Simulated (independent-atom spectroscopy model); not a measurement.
## Ho₂Pt: ion backscattering

Material: Ho₂Pt, density 11.923 g/cm³ (from a DFT-relaxed cell). Calculated for a thin film: kinematic factor at the mean atomic weight, Rutherford cross section in the laboratory frame with L'Ecuyer screening, area = atoms × cross section. Energy loss, isotope splitting and nuclear resonances are left out, resolution is ideal, and atoms about as light as the ion give no peak.

Conditions: 0.2 MeV ¹H ions, scattering angle 170°.

```csv
energy (keV),assignment,relative intensity,kinematic factor,cross section (b/sr)
195.2,Ho,100.0,0.9760,138
195.9,Pt,66.7,0.9797,184
```

Question: How do the shares of the listed intensity compare with the atomic fractions?

Answer: Ho: 60.0 % of the intensity, 66.7 % of the atoms; Pt: 40.0 % of the intensity, 33.3 % of the atoms. The Rutherford cross section grows roughly as Z².
